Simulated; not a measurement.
Input file for the program:

Input:
```yaml
crystal:
  lattice:
    - [0.0, 1.805, 1.805]
    - [1.805, 0.0, 1.805]
    - [1.805, 1.805, 0.0]
  atoms:
    - { symbol: Cu, position: [0.0, 0.0, 0.0] }
kpoints:
  mp_grid: { grid: [16, 16, 16] }
hamiltonian:
  xc: r2scan
  dispersion: d4
  pseudopotentials: { paw: { folder: ./paw }, kind: paw }
scf:
  occupations: { method: gaussian, width: 0.1 }
relax:
  f_tol: 0.02
  max_steps: 150
  cell: {}
output: { eigenvalues: true }
```

Output (shortened):

```
Pseudopotential: Cu, paw, valence charge 19
Functional definition: r2SCAN
Crystal: 1 atoms, lattice volume = 11.761 Å³
Basis set: ecut = 500 eV, 307 PW (Γ), exchange–correlation on 80×80×80 points (64 copies of the dense FFT grid, shifted against one another)
Bands: 14, of which v1, the nominal top of the filled ones, is band 10 counted from 1 (9 counted from 0)
Symmetry: 48 space group operations
Space group: Fm-3m (ITA 225), of the structure as read, at distance tolerance 2.3e-5 Å
k-points: 145 of 4096
SCF iter   1: F=—  HF=-6631.929668 eV  |F-HF|=—  |Δ(HF+E_count)|=         —  Δρ=2.04e-1  dr2=2.98e0  dr2_τ=2.97e-3  ethr=3.10e-3  ⟨swp⟩=5.2  Hψ=10161  notcnv=0
preconditioner: auto → none
SCF iter   2: F=—  HF=-6632.239035 eV  |F-HF|=—  |Δ(HF+E_count)|=   3.09e-1  Δρ=2.02e-1  dr2=2.36e0  dr2_τ=3.79e-2  ethr=3.10e-3  ⟨swp⟩=2.7  Hψ=5344  notcnv=0  defer=54
SCF iter   3: F=—  HF=-6631.445220 eV  |F-HF|=—  |Δ(HF+E_count)|=   7.94e-1  Δρ=2.10e-2  dr2=4.36e-2  dr2_τ=1.04e-3  ethr=3.10e-3  ⟨swp⟩=2.7  Hψ=5027  notcnv=0  defer=60
SCF iter   4: F=—  HF=-6631.443528 eV  |F-HF|=—  |Δ(HF+E_count)|=   1.69e-3  Δρ=4.52e-3  dr2=2.08e-3  dr2_τ=2.52e-5  ethr=2.29e-4  ⟨swp⟩=2.8  Hψ=3766  notcnv=0  defer=59
SCF iter   5: F=—  HF=-6631.444706 eV  |F-HF|=—  |Δ(HF+E_count)|=   1.18e-3  Δρ=5.09e-3  dr2=1.72e-3  dr2_τ=4.46e-6  ethr=1.09e-5  ⟨swp⟩=2.0  Hψ=2881  notcnv=0  defer=59
SCF iter   6: F=—  HF=-6631.444444 eV  |F-HF|=—  |Δ(HF+E_count)|=   2.62e-4  Δρ=1.94e-3  dr2=2.46e-4  dr2_τ=1.49e-6  ethr=9.06e-6  ⟨swp⟩=1.0  Hψ=1971  notcnv=0  defer=59
SCF iter   7: F=—  HF=-6631.444413 eV  |F-HF|=—  |Δ(HF+E_count)|=   3.15e-5  Δρ=4.84e-4  dr2=1.56e-5  dr2_τ=1.05e-7  ethr=1.29e-6  ⟨swp⟩=1.1  Hψ=2013  notcnv=0  defer=59
SCF iter   8: F=—  HF=-6631.444411 eV  |F-HF|=—  |Δ(HF+E_count)|=   1.87e-6  Δρ=6.70e-5  dr2=3.08e-7  dr2_τ=1.74e-9  ethr=8.22e-8  ⟨swp⟩=1.9  Hψ=2531  notcnv=0  defer=59
SCF iter   9: F=-6631.444411 eV  HF=-6631.444411 eV  |F-HF|=1.83e-9  |Δ(HF+E_count)|=   3.78e-8  Δρ=6.48e-6  dr2=3.03e-9  dr2_τ=3.55e-11  ethr=5.26e-10  ⟨swp⟩=6.2  Hψ=7433  notcnv=0
SCF 1 converged in 9 iterations: F = -6631.444411 eV  dr2 = 3.03e-9
relax step   1: F+E_penalty+E_count = -6631.44441074 eV  Δ(F+E_penalty+E_count) = +0.000e0 eV  max|allowed force component| = 0.000e0 eV/Å  Δτ_max = 0.0000 Å  P = -6.061 GPa  Ω = 11.761 Å³  (9 SCF iters, dr2 threshold 1.00e-7 eV, accepted)
Crystal: 1 atoms, lattice volume = 11.522 Å³
Basis set: ecut = 500 eV, 283 PW (Γ), exchange–correlation on 80×80×80 points (64 copies of the dense FFT grid, shifted against one another)
iter 1 solved again at ethr=3.35e-5 eV; its pass at ethr=3.10e-3 eV (dr2=6.37e-3 eV) is discarded
SCF iter   1: F=—  HF=-6631.445777 eV  |F-HF|=—  |Δ(HF+E_count)|=         —  Δρ=9.51e-3  dr2=6.25e-3  dr2_τ=3.74e-3  ethr=3.35e-5  ⟨swp⟩=1.0  Hψ=12237  notcnv=0
preconditioner: auto → none
SCF iter   2: F=—  HF=-6631.454013 eV  |F-HF|=—  |Δ(HF+E_count)|=   8.24e-3  Δρ=1.32e-2  dr2=1.03e-2  dr2_τ=8.43e-5  ethr=3.29e-5  ⟨swp⟩=2.7  Hψ=3555  notcnv=0
SCF iter   3: F=—  HF=-6631.451531 eV  |F-HF|=—  |Δ(HF+E_count)|=   2.48e-3  Δρ=4.18e-3  dr2=9.16e-4  dr2_τ=2.83e-6  ethr=3.29e-5  ⟨swp⟩=2.0  Hψ=2981  notcnv=0
SCF iter   4: F=—  HF=-6631.451330 eV  |F-HF|=—  |Δ(HF+E_count)|=   2.01e-4  Δρ=5.48e-4  dr2=9.07e-6  dr2_τ=2.33e-7  ethr=4.82e-6  ⟨swp⟩=2.0  Hψ=2778  notcnv=0
SCF iter   5: F=—  HF=-6631.451352 eV  |F-HF|=—  |Δ(HF+E_count)|=   2.18e-5  Δρ=6.69e-4  dr2=2.43e-5  dr2_τ=3.64e-8  ethr=4.77e-8  ⟨swp⟩=2.0  Hψ=2868  notcnv=0
SCF iter   6: F=—  HF=-6631.451350 eV  |F-HF|=—  |Δ(HF+E_count)|=   1.72e-6  Δρ=2.38e-4  dr2=3.49e-6  dr2_τ=6.17e-9  ethr=4.77e-8  ⟨swp⟩=2.2  Hψ=2881  notcnv=0
SCF iter   7: F=-6631.451350 eV  HF=-6631.451350 eV  |F-HF|=3.95e-8  |Δ(HF+E_count)|=   6.28e-7  Δρ=2.86e-5  dr2=5.25e-8  dr2_τ=9.65e-11  ethr=5.26e-10  ⟨swp⟩=3.0  Hψ=7508  notcnv=0
SCF 2 converged in 7 iterations: F = -6631.451350 eV  dr2 = 5.25e-8
relax step   2: F+E_penalty+E_count = -6631.45134964 eV  Δ(F+E_penalty+E_count) = -6.939e-3 eV  max|allowed force component| = 0.000e0 eV/Å  Δτ_max = 0.0000 Å  P = -3.016 GPa  Ω = 11.522 Å³  energy of the carried Pulay correction = +1.204e-4 eV  (7 SCF iters, …
Crystal: 1 atoms, lattice volume = 11.295 Å³
iter 1 solved again at ethr=3.03e-5 eV; its pass at ethr=3.10e-3 eV (dr2=5.76e-3 eV) is discarded
SCF iter   1: F=—  HF=-6631.448181 eV  |F-HF|=—  |Δ(HF+E_count)|=         —  Δρ=9.15e-3  dr2=5.67e-3  dr2_τ=3.58e-3  ethr=3.03e-5  ⟨swp⟩=1.0  Hψ=12020  notcnv=0
preconditioner: auto → none
SCF iter   2: F=—  HF=-6631.455824 eV  |F-HF|=—  |Δ(HF+E_count)|=   7.64e-3  Δρ=1.26e-2  dr2=9.01e-3  dr2_τ=7.59e-5  ethr=2.98e-5  ⟨swp⟩=2.6  Hψ=3448  notcnv=0
SCF iter   3: F=—  HF=-6631.453616 eV  |F-HF|=—  |Δ(HF+E_count)|=   2.21e-3  Δρ=3.84e-3  dr2=7.46e-4  dr2_τ=2.13e-6  ethr=2.98e-5  ⟨swp⟩=2.0  Hψ=2971  notcnv=0
SCF iter   4: F=—  HF=-6631.453455 eV  |F-HF|=—  |Δ(HF+E_count)|=   1.61e-4  Δρ=5.31e-4  dr2=8.12e-6  dr2_τ=2.35e-7  ethr=3.93e-6  ⟨swp⟩=2.0  Hψ=2768  notcnv=0
SCF iter   5: F=—  HF=-6631.453475 eV  |F-HF|=—  |Δ(HF+E_count)|=   2.00e-5  Δρ=6.92e-4  dr2=2.58e-5  dr2_τ=3.81e-8  ethr=4.27e-8  ⟨swp⟩=2.0  Hψ=2852  notcnv=0
SCF iter   6: F=—  HF=-6631.453472 eV  |F-HF|=—  |Δ(HF+E_count)|=   2.58e-6  Δρ=2.25e-4  dr2=3.04e-6  dr2_τ=5.60e-9  ethr=4.27e-8  ⟨swp⟩=2.2  Hψ=2687  notcnv=0
SCF iter   7: F=-6631.453472 eV  HF=-6631.453472 eV  |F-HF|=2.46e-8  |Δ(HF+E_count)|=   5.46e-7  Δρ=2.38e-5  dr2=3.61e-8  dr2_τ=1.19e-10  ethr=5.26e-10  ⟨swp⟩=3.0  Hψ=7576  notcnv=0
SCF 3 converged in 7 iterations: F = -6631.453472 eV  dr2 = 3.61e-8
relax step   3: F+E_penalty+E_count = -6631.45347167 eV  Δ(F+E_penalty+E_count) = -2.122e-3 eV  max|allowed force component| = 0.000e0 eV/Å  Δτ_max = 0.0000 Å  P = +0.257 GPa  Ω = 11.295 Å³  energy of the carried Pulay correction = +2.372e-4 eV  (7 SCF iters, …
Crystal: 1 atoms, lattice volume = 11.312 Å³
iter 1 solved again at ethr=1.89e-7 eV; its pass at ethr=3.10e-3 eV (dr2=3.60e-5 eV) is discarded
SCF iter   1: F=—  HF=-6631.453448 eV  |F-HF|=—  |Δ(HF+E_count)|=         —  Δρ=7.20e-4  dr2=3.51e-5  dr2_τ=2.00e-5  ethr=1.89e-7  ⟨swp⟩=1.0  Hψ=11421  notcnv=0
preconditioner: auto → none
SCF iter   2: F=—  HF=-6631.453491 eV  |F-HF|=—  |Δ(HF+E_count)|=   4.29e-5  Δρ=9.89e-4  dr2=5.61e-5  dr2_τ=4.80e-7  ethr=1.85e-7  ⟨swp⟩=2.6  Hψ=3235  notcnv=0
SCF iter   3: F=—  HF=-6631.453477 eV  |F-HF|=—  |Δ(HF+E_count)|=   1.38e-5  Δρ=3.01e-4  dr2=4.61e-6  dr2_τ=1.38e-8  ethr=1.85e-7  ⟨swp⟩=2.5  Hψ=2814  notcnv=0
SCF iter   4: F=-6631.453476 eV  HF=-6631.453476 eV  |F-HF|=7.66e-8  |Δ(HF+E_count)|=   1.02e-6  Δρ=3.72e-5  dr2=3.86e-8  dr2_τ=1.52e-9  ethr=5.26e-10  ⟨swp⟩=3.0  Hψ=7638  notcnv=0
SCF 4 converged in 4 iterations: F = -6631.453476 eV  dr2 = 3.86e-8
relax step   4: F+E_penalty+E_count = -6631.45347649 eV  Δ(F+E_penalty+E_count) = -4.817e-6 eV  max|allowed force component| = 0.000e0 eV/Å  Δτ_max = 0.0000 Å  P = +0.001 GPa  Ω = 11.312 Å³  energy of the carried Pulay correction = +2.286e-4 eV  (4 SCF iters, …
Crystal: 1 atoms, lattice volume = 11.312 Å³
iter 1 solved again at ethr=2.08e-9 eV; its pass at ethr=3.10e-3 eV (dr2=3.95e-7 eV) is discarded
SCF iter   1: F=—  HF=-6631.453281 eV  |F-HF|=—  |Δ(HF+E_count)|=         —  Δρ=1.41e-4  dr2=6.69e-7  dr2_τ=7.35e-7  ethr=2.08e-9  ⟨swp⟩=3.3  Hψ=16383  notcnv=0
preconditioner: auto → none
SCF iter   2: F=—  HF=-6631.453282 eV  |F-HF|=—  |Δ(HF+E_count)|=   6.38e-7  Δρ=1.58e-4  dr2=1.19e-6  dr2_τ=1.84e-8  ethr=2.08e-9  ⟨swp⟩=2.0  Hψ=3272  notcnv=0
SCF iter   3: F=—  HF=-6631.453284 eV  |F-HF|=—  |Δ(HF+E_count)|=   1.69e-6  Δρ=3.04e-4  dr2=5.59e-6  dr2_τ=6.22e-8  ethr=2.08e-9  ⟨swp⟩=2.0  Hψ=3419  notcnv=0  recentre
SCF iter   4: F=—  HF=-6631.453282 eV  |F-HF|=—  |Δ(HF+E_count)|=   1.60e-6  Δρ=4.80e-6  dr2=1.04e-9  dr2_τ=7.24e-11  ethr=2.08e-9  ⟨swp⟩=2.0  Hψ=3418  notcnv=0
SCF iter   5: F=—  HF=-6631.453282 eV  |F-HF|=—  |Δ(HF+E_count)|=  3.60e-10  Δρ=6.98e-7  dr2=1.47e-11  dr2_τ=2.90e-12  ethr=5.46e-12  ⟨swp⟩=2.0  Hψ=2841  notcnv=0
SCF iter   6: F=-6631.453282 eV  HF=-6631.453282 eV  |F-HF|=0.00e0  |Δ(HF+E_count)|=  5.55e-11  Δρ=1.46e-7  dr2=9.38e-13  dr2_τ=7.06e-14  ethr=1.00e-12  ⟨swp⟩=5.1  Hψ=7467  notcnv=0
SCF 5 converged in 6 iterations: F = -6631.453282 eV  dr2 = 9.38e-13
relax step   5: F+E_penalty+E_count = -6631.45328193 eV  Δ(F+E_penalty+E_count) = +1.946e-4 eV  max|allowed force component| = 0.000e0 eV/Å  Δτ_max = 0.0000 Å  P = -0.022 GPa  Ω = 11.312 Å³  stress off target by 2.19e-2 GPa  SCF on the basis re-selected at …
basis re-selected at this cell: Δ(F+E_penalty+E_count) = +1.946e-4 eV, ΔP = -0.023 GPa vs the last step
SCF converged after 6 iterations
Free energy (F): -6631.453282 eV
Harris-Foulkes:  -6631.453282 eV  (|F-HF|=0.00e0)
Internal energy: -6631.451778 eV  (E = F + TS)
E sigma→0 (E₀):  -6631.452530 eV
Entropy (-TS):   -0.001504 eV (-1.504 meV/atom)
Fermi energy:    17.040844 eV
--- Per-component energies (eV) ---
  E_band       = -378.861878
  E_kinetic    = 261.297377
  E_local      = -4436.827177  (includes V_loc(G=0)·N_el)
  E_nonlocal   = 898.052374
  E_hartree    = 1885.707105
  E_xc         = -62.846020
  E_vxc        = -91.659980  (∫ρ·V_xc dr)
  E_paw        = -1832.146768  (= ΣΔE_a)
  E_vpaw       = -787.035440  (= ΣTr[D̂ρ^β])
  E_aug_tail   = 0.000422  (compensation charges beyond the density's cutoff)
  E_vtau       = 5.896417  (kinetic-family band-sum trace: ∫τ·v_τ [+ j·A + Jᵃ·Aᵃ] dr)
  E_ewald      = -3344.187395
  E_disp       = -0.200590  (pairwise vdW)
  E_core_change = -0.301107  (= ΣΔE_core)
  E_smearing   = -0.001504  (= −TS)
  E_closure    =  0.000000  (closes the sum)
  Σ components = -6631.453282   (vs F -6631.453282, Δ=0.00e0)
  [band-id]    e_kinetic+e_local+e_nonlocal+2·e_hartree+e_vxc+e_vpaw+e_augmentation_tail+e_vtau = -378.861796   (vs E_band -378.861878, Δ=8.19e-5)
--- Forces (eV/Å), atoms counted from 1 ---
  atom   1  Cu     0.00000000     0.00000000     0.00000000
  max |Σ_I F_I| component: 0.0 eV/Å
--- Stress (GPa, compression-positive) ---
       -0.021858       0.000000       0.000000
        0.000000      -0.021858       0.000000
        0.000000       0.000000      -0.021858
  P = ⅓ Tr σ = -0.0219 GPa (-0.219 kbar)
--- Band table (eV; the first three rows and the last of 145) ---
  k-point 0: bands = ["-99.4738", "-55.2235", "-55.2235", "-55.2235", "6.9954", "13.8219", "13.8219", "13.8219", "14.7023", "14.7023", "40.8179", "44.0576", "44.0576", "44.0576"]
  k-point 1: bands = ["-99.4730", "-55.2285", "-55.2242", "-55.2242", "7.1482", "13.7877", "13.8514", "13.8514", "14.6906", "14.6906", "40.0116", "42.3339", "43.5682", "43.5682"]
  k-point 2: bands = ["-99.4710", "-55.2426", "-55.2263", "-55.2263", "7.5996", "13.6971", "13.9240", "13.9240", "14.6705", "14.6705", "37.0873", "41.6330", "42.7545", "42.7545"]
  k-point 144: bands = ["-99.4483", "-55.3102", "-55.3102", "-55.2738", "12.5411", "13.2365", "13.2365", "14.6551", "15.5065", "23.6899", "23.6899", "25.8610", "26.8201", "47.0495"]
--- Relaxed structure (4 steps of the walk, 4 accepted, 1 SCFs on fresh bases) ---
  F+E_penalty+E_count = -6631.45328193 eV   max|allowed force component| = 0.000e0 eV/Å   (the final SCF, on the basis selected at the relaxed cell)
  cell:  # Å, volume = 11.3119 Å³
    - [0.0, 1.781700410806333, 1.781700410806333]
    - [1.781700410806333, 0.0, 1.781700410806333]
    - [1.781700410806333, 1.781700410806333, 0.0]
  atoms:
    - { symbol: Cu, position: [0.0, 0.0, 0.0] }
```

Cost: very roughly 21 core-seconds on shared cores.

The cell was relaxed with r²SCAN+D4 under the symmetry of its start. No spin polarisation was allowed. The pairwise dispersion correction was not fitted to metals.

Potentials: the earlier of the program's two PAW sets. The files were generated under PBE; for other functionals the program regenerates the frozen cores, and for LDA and PBEsol the local potential too.

The program is a plane-wave DFT code.
